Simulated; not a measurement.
## RbPrSe2, first-principles data

RbPrSe2:
```
CELL_PARAMETERS angstrom
      2.18941     1.26406     7.96979
     -2.18941     1.26406     7.96979
      0.00000    -2.52812     7.96979
ATOMIC_POSITIONS crystal
  Rb 0.00000 0.00000 0.00000
  Pr 0.50000 0.50000 0.50000
  Se 0.23365 0.23365 0.23365
  Se 0.76635 0.76635 0.76635
```
The run started spin-polarised and ended ferromagnetic.

Space group R-3m (No. 166); conventional cell a = b = 4.3788 Å, c = 23.9094 Å, α = β = 90.00°, γ = 120.00°.

Method: r²SCAN (plane waves, PAW). Geometry: relaxed at this level of theory. Other levels are named where they apply.

**Cell and energy**

```json
{
  "volume_per_atom": "33.09 Å³",
  "density": "4.82 g/cm³"
}
```

**Electronic structure**

```json
{
  "band_gap": "0.93 eV (indirect)",
  "valence_band_maximum": "at k = (-0.052, 0.000, 0.052), on a line that R-3m symmetry would make equivalent to Γ–S0, 15 % of the way from Γ",
  "conduction_band_minimum": "off the standard path, at k = (-0.094, 0.250, -0.427)",
  "smallest_direct_gap_on_the_standard_path": "1.09 eV",
  "Weight of the conduction-edge state by species (Voronoi cells)": "Pr 98 %, Se 2 %",
  "Weight of the valence-edge state by species (Voronoi cells)": "Pr 71 %, Se 27 %"
}
```

**Magnetism**

```json
{
  "magnetic_order": "ferromagnetic",
  "net_moment": "0.50 μB per atom",
  "Site moments (Bader)": "Pr +2.08, Se -0.04 μB"
}
```

**Charges**

```json
{
 "bader_charges": "Rb +0.80, Pr +1.82, Se -1.31 e"
}
```

The first step of the workflow began from a Materials Project structure, measured or hypothetical; the Crystallography Open Database files this formula in space group No. 166, but the cells were not matched. Its standing as an ambient phase is unchecked. Symmetry was held in the r²SCAN relaxation; its stability against distortions is not shown here. The final state is ferromagnetic, the only order run, not a proven ground state. The cell computed holds one magnetic atom, so no antiferromagnetic order was within reach. Caveat: open 4f shells can settle in a state that is not the lowest. Other orbital occupations within this spin state were not tried. No Hubbard U is applied. The electronic state has lower symmetry than R-3m, so k-directions that are equivalent in R-3m can differ in energy here. Scalar-relativistic: spin–orbit coupling is off unless named, which matters more the heavier the elements.

Potentials: the later of the program's two PAW sets.
